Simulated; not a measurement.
Problem. Si$_{3}$N$_{4}$ in space group Fd-3m (No. 227; Si on 16c, Si on 8b, N on 32e) is relaxed with plane-wave PAW PBEsol. What lattice parameters of the conventional cell result?

Solution. a = 7.743 Å.

Problem. Give the free coordinates with the occupied sites.

Solution. In one choice of origin and axes:

```json
[
 {"atom": "Si", "site": "16c", "symmetry": ".-3m", "x": "0.1250", "y": "0.1250", "z": "0.1250"},
 {"atom": "Si", "site": "8b", "symmetry": "-43m", "x": "0.5000", "y": "0.5000", "z": "0.5000"},
 {"atom": "N", "site": "32e", "symmetry": ".3m", "x": "0.3675", "y": "0.3675", "z": "0.3675"}
]
```

Problem. Is it a metal or does it have a gap at this level?

Solution. A gap of 3.29 eV, indirect.

The PBEsol relaxation kept the symmetry of its start.

Potentials: the earlier of the program's two PAW sets. The files were generated under PBE; for other functionals the program regenerates the frozen cores, and for LDA and PBEsol the local potential too.
